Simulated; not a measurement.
# SrBrF: energy from the work of forces and stress

```
CELL_PARAMETERS angstrom
4.22393 0.00000 0.00000
0.00000 4.22393 0.00000
0.00000 0.00000 7.38159
ATOMIC_POSITIONS crystal
Sr 0.00000 0.50000 0.81510
Sr 0.50000 0.00000 0.18490
Br 0.50000 0.00000 0.64895
Br 0.00000 0.50000 0.35105
F 0.50000 0.50000 0.00000
F 0.00000 0.00000 0.00000
```

Theory: DFT PBE, scalar-relativistic, plane waves, PAW.

Plane waves to 420 eV, a k mesh through Γ of 6×6×4 on the computed 6-atom cell and Gaussian smearing (0.02 eV); no spin polarisation.

At the start the stress (GPa, compression positive, xx yy zz yz xz xy) is 1.33 1.33 1.45 0.00 0.00 0.00 and the forces (eV/Å) are Sr1 (0.00, 0.00, -0.04); Sr2 (0.00, 0.00, 0.04); Br3 (0.00, 0.00, -0.06); Br4 (0.00, 0.00, 0.06); F5 (0.00, 0.00, 0.00); F6 (0.00, 0.00, 0.00). Each variant moves atoms by u and then strains the cell by ε, so an atom ends at (r + u)(1 + ε); shears are tensor components, each standing twice in ε. The starting volume is 131.70 Å³.

Variant 1: strain (xx yy zz yz xz xy, %) -0.38 -0.38 -2.00 0.00 0.00 -2.00, moves (Å) Sr1 (0.000, 0.000, 0.225); Sr2 (0.000, 0.000, -0.041); Br3 (0.000, 0.000, -0.218); Br4 (0.000, 0.000, 0.164); F5 (0.000, 0.000, -0.065); F6 (0.000, 0.000, -0.065). There the stress is 5.00 5.00 3.28 0.00 0.00 0.97 GPa and the forces (eV/Å) are Sr1 (0.00, 0.00, -2.04); Sr2 (0.00, 0.00, 0.91); Br3 (0.00, 0.00, 0.86); Br4 (0.00, 0.00, -0.98); F5 (0.00, 0.00, 0.63); F6 (0.00, 0.00, 0.63).

Variant 2: strain (xx yy zz yz xz xy, %) 3.96 8.16 -2.94 -4.80 2.67 -5.37, moves (Å) Sr1 (-0.047, -0.096, 0.316); Sr2 (0.047, 0.096, -0.316); Br3 (-0.072, 0.095, -0.004); Br4 (0.072, -0.095, 0.004); F5 (0.122, -0.212, 0.045); F6 (-0.122, 0.212, -0.045). There the stress is 4.95 2.38 2.41 0.43 -2.66 1.27 GPa and the forces (eV/Å) are Sr1 (1.22, 0.65, -1.97); Sr2 (-1.22, -0.65, 1.97); Br3 (0.00, -0.27, 0.23); Br4 (0.00, 0.27, -0.23); F5 (-0.98, 1.51, 0.04); F6 (0.98, -1.51, -0.04).

Variant 3: strain (xx yy zz yz xz xy, %) 5.78 5.78 -0.22 0.43 0.43 -0.07, moves (Å) Sr1 (-0.315, 0.086, -0.027); Sr2 (-0.086, 0.315, 0.027); Br3 (0.100, -0.053, 0.000); Br4 (0.053, -0.100, 0.000); F5 (-0.012, 0.012, 0.000); F6 (0.260, -0.260, 0.000). There the stress is -0.70 -0.70 -0.15 -1.44 -1.44 -0.67 GPa and the forces (eV/Å) are Sr1 (0.89, -0.16, 0.01); Sr2 (0.16, -0.89, -0.01); Br3 (-0.22, 0.19, -0.14); Br4 (-0.19, 0.22, 0.14); F5 (0.07, -0.07, 0.00); F6 (-0.70, 0.70, 0.00).

Variant 4: strain (xx yy zz yz xz xy, %) 1.42 1.42 4.42 0.00 0.00 0.00, moves (Å) Sr1 (0.000, 0.000, -0.418); Sr2 (0.000, 0.000, 0.418); Br3 (0.000, 0.000, -0.112); Br4 (0.000, 0.000, 0.112). There the stress is -0.24 -0.24 -5.33 0.00 0.00 0.00 GPa and the forces (eV/Å) are Sr1 (0.00, 0.00, 2.88); Sr2 (0.00, 0.00, -2.88); Br3 (0.00, 0.00, 0.30); Br4 (0.00, 0.00, -0.30); F5 (0.00, 0.00, 0.00); F6 (0.00, 0.00, 0.00).

Estimate each change of free energy from forces and stresses by the trapezoid rule along the path (r + tu)(1 + tε), t from 0 to 1, and compare with the computed change.

The derivative of the energy along the path is −F·u(1 + tε) for the atoms and −V σ(1 + tε)⁻¹ : ε for the cell, with F, σ and V taken at t (σ positive in compression; 1 eV/Å³ = 160.2 GPa). Averaging t = 0 and t = 1 gives, in meV per atom:
```csv
variant,work on atoms,work on cell,sum,computed
1,74.6,12.6,87.2,85.7
2,211.6,-6.4,205.3,211.3
3,89.4,-2.8,86.6,113.5
4,211.5,10.1,221.6,226.3
```

The rule is exact for a quadratic energy surface and overshoots a term ct³ by c/2, so the difference between the last two columns measures the net anharmonic part along the path (terms of opposite sign can cancel, and the finite basis adds a little): 2 to 24 % here. The largest difference belongs to a path far outside the harmonic range.

Timing: 5 timed runs behind this (PBE single point; inputs of 6 atoms) took 4.9 to 14 s of wall time each (median 8.3 s), on one thread (processor not recorded). Launch command: `dft run input.yaml --threads 1 --pin off --max-ram 1331MiB --backend cpu --events-out ev --progress --plain --runs-dir out`. The program was a development build.
